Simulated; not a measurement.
NaGeAu: vacancy hop by nudged elastic band

Launch command:

```bash
dft run input.yaml --threads 4 --pin off --max-ram 8192MiB --backend cpu --events-out ev --progress --plain --runs-dir out
```

The input file (plane waves):

```yaml
crystal:
  lattice:
    - [-2.21879425, 3.631758, 3.77877515]
    - [8.875178, 0.0, -5.9e-07]
    - [2.21879425, 3.631758, -3.77877515]
  atoms:
    - { symbol: Na, position: [0.21715254, 0.36023971, 0.78018599] }
    - { symbol: Ge, position: [0.64032787, 0.15755453, 0.9944592] }
    - { symbol: Ge, position: [0.00347768, 0.1642065, 0.3532576] }
    - { symbol: Au, position: [0.19907178, 0.0025688, 0.20178476] }
    - { symbol: Au, position: [0.79203072, 0.00235146, 0.79428152] }
    - { symbol: Na, position: [0.58939232, 0.79861916, 0.41270475] }
    - { symbol: Na, position: [0.21940384, 0.85849784, 0.77933711] }
    - { symbol: Ge, position: [0.63659436, 0.6628272, 1.00053436] }
    - { symbol: Ge, position: [-0.00528426, 0.65883363, 0.35863601] }
    - { symbol: Au, position: [0.20204275, 0.50047587, 0.19983192] }
    - { symbol: Au, position: [0.79963887, 0.50184653, 0.79269137] }
kpoints:
  mp_grid: { grid: [3, 2, 3] }
magnetization:
  spin_polarized: false
scf:
  occupations: { method: fermi_dirac, width: 0.05 }
hamiltonian:
  pseudopotentials: { kind: paw }
  xc: pbe
basis:
  ecutwfc: 420
neb:
  images: 5
  relax_end_points: true
  climbing: true
  f_tol: 0.05
  max_iterations: 40
  order_check: false
  final_atoms:
    - { symbol: Na, position: [0.58987984, 0.29328543, 0.4109702] }
    - { symbol: Ge, position: [0.64032787, 0.15755453, 0.9944592] }
    - { symbol: Ge, position: [0.00347768, 0.1642065, 0.3532576] }
    - { symbol: Au, position: [0.19907178, 0.0025688, 0.20178476] }
    - { symbol: Au, position: [0.79203072, 0.00235146, 0.79428152] }
    - { symbol: Na, position: [0.58939232, 0.79861916, 0.41270475] }
    - { symbol: Na, position: [0.21940384, 0.85849784, 0.77933711] }
    - { symbol: Ge, position: [0.63659436, 0.6628272, 1.00053436] }
    - { symbol: Ge, position: [-0.00528426, 0.65883363, 0.35863601] }
    - { symbol: Au, position: [0.20204275, 0.50047587, 0.19983192] }
    - { symbol: Au, position: [0.79963887, 0.50184653, 0.79269137] }
```

Origin of the cell: a database entry, scaled a little.

The cell is 1×2×1 cells of NaGeAu with one Na taken out; atom 1 (Na) hops into the empty site, 3.59 Å away before the end points are relaxed. All atoms were shaken by about 0.02 Å first.

Output (shortened):

```
Warning: neb: disabling space-group detection — the band's intermediate images generally break the endpoint symmetry, so no spatial operation reduces the k-mesh or symmetrises the density, ex […]
Pseudopotentials: kind: paw
Pseudopotential: Na, paw, valence charge 9, recommended cutoff 420 eV (normal), Na.paw
Pseudopotential: Ge, paw, valence charge 14, recommended cutoff 420 eV (normal), Ge.paw
Pseudopotential: Au, paw, valence charge 19, recommended cutoff 420 eV (normal), Au.paw
Functional definition: PBE
  exchange = pbe_x(kappa = kappa, mu = beta*pi^2/3)
  correlation = pbe_c(beta = beta)
parallel-image band execution: 4 concurrent image workers
NEB image 0
Crystal: 11 atoms, lattice volume = 243.599 Å³
Basis set: ecut = 420 eV, 4767 PW (Γ), exchange–correlation on 80×120×80 points (8 copies of the dense FFT grid, shifted against one another)
[… 9 lines left out …]
Initial density: superposition of atomic densities (neutral atoms: chi_scale 0, normalization atom), corrected by the library's trained network
Functional: x = pbe(κ = 0.804, μ = 0.219515), c = pbe(β = 0.066725)
SCF iter   1: F=—  HF=-74238.848887 eV  Δρ=2.64e-3  dr2=2.05e-2  defer=1
SCF iter   2: F=—  HF=-74238.852947 eV  Δρ=1.48e-3  dr2=6.78e-3  defer=87
SCF iter   3: F=—  HF=-74238.851507 eV  Δρ=4.88e-4  dr2=9.44e-4  defer=87
SCF iter   4: F=—  HF=-74238.851337 eV  Δρ=1.07e-4  dr2=4.01e-5  defer=87
SCF iter   5: F=—  HF=-74238.851575 eV  Δρ=2.90e-5  dr2=3.45e-6  defer=87
SCF iter   6: F=—  HF=-74238.851575 eV  Δρ=8.96e-6  dr2=1.73e-7  defer=87
SCF iter   7: F=-74238.851576 eV  HF=-74238.851576 eV  Δρ=2.77e-6  dr2=1.92e-8
NEB iter   1: max|band force component| = 1.081e0 eV/Å  barrier→ = 0.9872 eV  barrier← = 0.8495 eV  Δτ_max = 0.1661 Å  (53 SCF iters)
NEB iter   2: max|band force component| = 6.624e-1 eV/Å  barrier→ = 0.7809 eV  barrier← = 0.6432 eV  Δτ_max = 0.0882 Å  (38 SCF iters)
NEB iter   3: max|band force component| = 1.649e-1 eV/Å  barrier→ = 0.7352 eV  barrier← = 0.5976 eV  CI = image 3  Δτ_max = 0.0715 Å  (34 SCF iters)
NEB iter   4: max|band force component| = 4.937e-2 eV/Å  barrier→ = 0.7341 eV  barrier← = 0.5964 eV  CI = image 3  Δτ_max = 0.0000 Å  (30 SCF iters)
--- NEB band (7 images, 4 band iterations, 155 SCF iterations, 48 more in tests of the images' electronic states and relaxations of end points) ---
  forward barrier  = 0.734064 eV
  backward barrier = 0.596385 eV
  lagrangian_above_aufbau_ev (what the smearing adds, to first order; not taken off the barriers): saddle image -0.019354 eV, end points -0.010389 and -0.007799 eV
  climbing image's point = of an order that was not read
  energies are F+E_penalty+E_count in eV, relative to image 0
  image     s (Å)  Δ vs image 0  max|band force component| (eV/Å)
      0    0.0000      0.000000                                 —
      1    0.5802      0.186714                          9.599e-3
      2    1.1601      0.546087                          3.971e-2
  *   3    1.7399      0.734064                          4.937e-2
      4    2.2700      0.584232                          3.538e-2
      5    2.8000      0.287570                          1.225e-2
      6    3.3298      0.137679                                 —
```

The converged band:

```json
{"image": "0", "path over all atoms (Å)": "0.00", "ΔF (eV)": "0.000", "Na x": "4.37", "y": "3.62", "z (Å)": "-2.08"}
{"image": "1", "path over all atoms (Å)": "0.58", "ΔF (eV)": "0.187", "Na x": "3.95", "y": "3.62", "z (Å)": "-1.66"}
{"image": "2", "path over all atoms (Å)": "1.16", "ΔF (eV)": "0.546", "Na x": "3.56", "y": "3.62", "z (Å)": "-1.20"}
{"image": "3", "path over all atoms (Å)": "1.74", "ΔF (eV)": "0.734", "Na x": "3.20", "y": "3.62", "z (Å)": "-0.72"}
{"image": "4", "path over all atoms (Å)": "2.27", "ΔF (eV)": "0.584", "Na x": "2.89", "y": "3.62", "z (Å)": "-0.26"}
{"image": "5", "path over all atoms (Å)": "2.80", "ΔF (eV)": "0.288", "Na x": "2.56", "y": "3.62", "z (Å)": "0.19"}
{"image": "6", "path over all atoms (Å)": "3.33", "ΔF (eV)": "0.138", "Na x": "2.26", "y": "3.62", "z (Å)": "0.63"}
```

Relaxed start, forces in eV/Å:

```xyz
11
Lattice="-2.219 3.632 3.779 8.875 0.000 0.000 2.219 3.632 -3.779" Properties=species:S:1:pos:R:3:forces:R:3 pbc="T T T" image=0
Na    4.371    3.619   -2.081    0.000    0.000    0.001
Ge    2.274    5.979   -1.372   -0.003   -0.002   -0.003
Ge    2.273    1.261   -1.372   -0.001    0.000   -0.001
Au    0.017    1.461   -0.036    0.001    0.001    0.002
Au    0.018    5.777   -0.036    0.000    0.001    0.002
Na    6.677    3.619    0.681    0.001    0.000    0.000
Na    8.967    3.619   -2.087    0.000    0.000    0.001
Ge    6.615    5.990   -1.361    0.001    0.000   -0.002
Ge    6.614    1.247   -1.361    0.003    0.002    0.000
Au    4.434    1.453    0.027   -0.001   -0.002    0.000
Au    4.435    5.786    0.028   -0.001    0.000   -0.001
```

Highest image (3), forces in eV/Å:

```xyz
11
Lattice="-2.219 3.632 3.779 8.875 0.000 0.000 2.219 3.632 -3.779" Properties=species:S:1:pos:R:3:forces:R:3 pbc="T T T" image=3
Na    3.204    3.620   -0.719   -0.018    0.000   -0.019
Ge    2.231    6.045   -1.383    0.002    0.023    0.000
Ge    2.231    1.194   -1.383    0.002   -0.023    0.000
Au    0.034    1.437    0.005    0.006    0.003    0.003
Au    0.034    5.803    0.005    0.005   -0.003    0.003
Na    6.644    3.620    0.606   -0.014    0.000   -0.012
Na    8.933    3.620   -2.064   -0.005    0.000    0.002
Ge    6.645    5.978   -1.369   -0.008    0.010   -0.010
Ge    6.645    1.261   -1.369   -0.008   -0.010   -0.010
Au    4.488    1.361    0.051    0.019   -0.050    0.021
Au    4.488    5.878    0.051    0.019    0.049    0.021
```

Relaxed end, forces in eV/Å:

```xyz
11
Lattice="-2.219 3.632 3.779 8.875 0.000 0.000 2.219 3.632 -3.779" Properties=species:S:1:pos:R:3:forces:R:3 pbc="T T T" image=6
Na    2.261    3.620    0.635    0.000    0.000    0.000
Ge    2.230    5.984   -1.325    0.000    0.000    0.001
Ge    2.230    1.257   -1.325    0.000    0.000    0.001
Au    0.016    1.449    0.031   -0.001    0.001    0.000
Au    0.016    5.792    0.031   -0.001   -0.001    0.000
Na    6.634    3.620    0.620    0.000    0.000    0.000
Na    8.864    3.620   -2.108    0.000    0.000    0.000
Ge    6.661    5.971   -1.352    0.001   -0.001    0.000
Ge    6.661    1.270   -1.352    0.000    0.000   -0.001
Au    4.443    1.469   -0.011    0.001    0.001    0.000
Au    4.443    5.771   -0.011    0.001    0.000    0.000
```

Barrier of this path: 0.73 eV forwards, 0.60 eV backwards, after 4 band iterations.

Caveats: no moments, though an odd count or open d shells may carry them; no spin-orbit coupling, though heavy elements are present; the k mesh is coarse if the cell is a metal; a small cell with a neutral vacancy and no spin, whose shape can make like sites unlike; the cell is held at a rescaled volume, and strain moves barriers; the hop was drawn among near neighbours and need not be the easiest path; few images and a loose tolerance, and neither the top nor the ends were tested for their order.

Time: 4.3 min on 4 threads of Arm Neoverse V1 (shared host), peak memory 1.7 GiB, from the program's own first density.
